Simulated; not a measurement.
The slice is one period of a {100} plane through atoms; its size isn't given.

These are PBE (plane waves to 420 eV, PAW, scalar-relativistic) values and carry that method's errors. Near the nuclei the fields are pseudised (PAW); where an atom keeps semicore shells as valence, they peak there.

```
|@@%#*=:.     .:=*#%@|
|@%%#+-:.     .:-+#%%|
|%##*=:.........:=*##|
|**+=-:..:::::..:-=+*|
|==-:::::-----:::::-=|
|:::..::-=====-::..::|
|.....:-=+++++=-:....|
|   .:-=++***++=-:.  |
|   .:-=+*****+=-:.  |
|   .:-=+*****+=-:.  |
|   .:-=+*****+=-:.  |
|   .:-=++***++=-:.  |
|.....:-=+++++=-:....|
|:::..::-=====-::..::|
|==-:::::-----:::::-=|
|**+=-:..:::::..:-=+*|
|%##*=:.........:=*##|
|@%%#+-:.     .:-+#%%|
|@@%#*=:.     .:=*#%@|
|@@@%*=:.     .:=*%@@|
```
Scale: ten equal steps from -0.64 (start of ' ') to 1.22 (end of '@'), in the order ' .:-=+*#%@'. Values: log₁₀ of the valence density in e/Å³. The map has 20 points along u (one character each, u = 0 at the left) and 20 along v (v = 0 in the bottom row). The scale is logarithmic, as a density can span decades between atoms and voids.

```
|xxxxxx997744110000111111000011447799xxxx|
|xxxx9988662200001122332211000022668899xx|
|9999886633000011335555553311000033668899|
|8877663311001133668888886633110011336677|
|5544220000114477999999999977441100002244|
|1111000011447799999999999999774411000011|
|0000001133779999998888889999997733110000|
|000011336699999977xxxxxx7799999966331100|
|0011225588999988xxxxxxxxxx88999988552211|
|1111335588999988xxxxxxxxxx88999988553311|
|0011225588999988xxxxxxxxxx88999988552211|
|000011336699999977xxxxxx7799999966331100|
|0000001133779999998888889999997733110000|
|1111000011447799999999999999774411000011|
|5544220000114477999999999977441100002244|
|8877663311001133668888886633110011336677|
|9999886633000011335555553311000033668899|
|xxxx9988662200001122332211000022668899xx|
|xxxxxx997744110000111111000011447799xxxx|
|xxxxxx998855110000001100000011558899xxxx|
```
Scale: ten equal steps from 0.11 (start of '0') to 0.81 (end of '9'), in the order '0123456789'. Values: electron localisation function (ELF). The map has 20 points along u (two characters each, u = 0 at the left) and 20 along v (v = 0 in the bottom row). Points within 0.4 Å of a nucleus are blanked (x), as the pseudised field means little there.

Which relaxed crystal do these maps come from?
(A) SnS (rock salt)
(B) hypothetical BP (rock salt)
(C) VN (rock salt)

C, VN (rock salt). Atoms on the slice: N at (0.50, 0.50); V at (0.00, 0.00)

All were relaxed with their symmetry unable to fall. At this level, without spin–orbit coupling, the bands of SnS come within about 0.03 eV of each other at the sampled k-points, without overlapping there. BP was placed on the rocksalt prototype; in this space group it isn't among the measured cells at hand, so it is a hypothetical phase, unless it forms under other conditions; the measured ambient cells at hand have space group No. 216. The relaxation of SnS began in P3_121 and ended in this group. This is one of several known forms of SnS; the measured ambient cells at hand have space group No. 62. VN is run without spin polarisation.
